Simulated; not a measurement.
Values for one crystal, relaxed and computed with PBE in a plane-wave PAW code; other levels are named.

| Quantity | Value |
|---|---|
| Volume per atom | 35.43 Å³ |
| Band gap | 0.83 eV (direct) |
| Valence-band maximum | at L |
| Formation energy from the elements (no fitted shifts) | -0.41 eV/atom |
| Conduction-band minimum | at L (4 equivalent valleys) |

Q: Which compound is it?
A. YN, rock salt
B. PbSe, zinc blende
C. TePb, rock salt
D. MgS, rock salt

A: C, TePb, rock salt

Space group Fm-3m (rock salt). Symmetry was held in the PBE relaxation. The references are the lowest solids computed at this level, not always the standard phases. Scalar-relativistic: spin–orbit coupling is off unless named, which matters more the heavier the elements.

Potentials: the later of the program's two PAW sets.
